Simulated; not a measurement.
V2CdO6:
```yaml
crystal:
  lattice:
    - [5.03833, 1.78600, 0.00000]
    - [-5.03833, 1.78600, 0.00000]
    - [-1.42571, 0.00000, 6.96052]
  atoms:
    - { symbol: V, position: [0.24172, 0.75828, 0.17682] }
    - { symbol: V, position: [0.75828, 0.24172, 0.82318] }
    - { symbol: Cd, position: [0.00000, 0.00000, 0.50000] }
    - { symbol: O, position: [0.09710, 0.90290, 0.24640] }
    - { symbol: O, position: [0.90290, 0.09710, 0.75360] }
    - { symbol: O, position: [0.24120, 0.75880, 0.89546] }
    - { symbol: O, position: [0.75880, 0.24120, 0.10454] }
    - { symbol: O, position: [0.36841, 0.63159, 0.37180] }
    - { symbol: O, position: [0.63159, 0.36841, 0.62820] }
```

Relaxed with PBEsol.

Give the Bader charges and basin volumes of the independent atoms, DFT-PBEsol with PAW potentials.



```tsv
atom	Bader charge (e)	Bader volume (Å³)
V1	+2.19	7.5
Cd3	+1.38	14.5
O4	-0.85	17.6
O6	-1.08	13.8
O8	-0.95	15.4
```

Space group C2/m. The first step of the workflow began from a Materials Project structure, measured or hypothetical; the Crystallography Open Database files this formula in space group No. 12, but the cells were not matched. Whether it is the stable phase at ambient conditions was not checked. The cell was relaxed with PBEsol under the symmetry of its start; whether a distortion lowers the energy is not shown. No spin polarisation was allowed. No Hubbard U is applied.

Potentials: the later of the program's two PAW sets.
